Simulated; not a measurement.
Pb2TiO4:
```yaml
crystal:
  lattice:
    - [3.82743, 0.00000, 0.00000]
    - [0.00000, 3.82743, 0.00000]
    - [0.00000, 0.00000, 34.00000]
  atoms:
    - { symbol: Pb, position: [0.50000, 0.50000, 0.44285] }
    - { symbol: O, position: [0.00000, 0.00000, 0.44233] }
    - { symbol: Ti, position: [0.00000, 0.00000, 0.50000] }
    - { symbol: O, position: [0.50000, 0.00000, 0.50000] }
    - { symbol: O, position: [0.00000, 0.50000, 0.50000] }
    - { symbol: Pb, position: [0.50000, 0.50000, 0.55715] }
    - { symbol: O, position: [0.00000, 0.00000, 0.55767] }
```
The layer is periodic in x and y and isolated along z.

Relaxed with r²SCAN+D4. Special points in fractions of this cell's reciprocal vectors: M (0.500, 0.500, 0.000); Γ (0.000, 0.000, 0.000); X (0.000, 0.500, 0.000).

Problem. List the band energies nearest the valence-band maximum at these points for plane-wave PAW r²SCAN+D4.

Solution. In eV from the valence-band maximum; about four levels below and three above (degenerate sets whole), none deeper than 8.9 eV; points with the same levels are listed once.

```tsv
k	below	above
M	-1.28 -1.18 -1.18 -1.07	3.75 3.75 3.75
Γ	-1.84 -1.84 -1.46 -1.46 -0.39	1.86 2.02 3.04 3.04
X	-1.22 -1.01 -0.14 0.00	2.41 3.07 3.57
```

Space group P4/mmm (perovskite (001) sheet A2BX4). The layer was typed in or built on a layer type; whether it exists free-standing was not checked. The cell was relaxed with r²SCAN+D4 under the symmetry of its start; its stability against distortions is not shown here. The run is not spin-polarised. Spin–orbit coupling is left out wherever it is not named.

Potentials: the later of the program's two PAW sets.
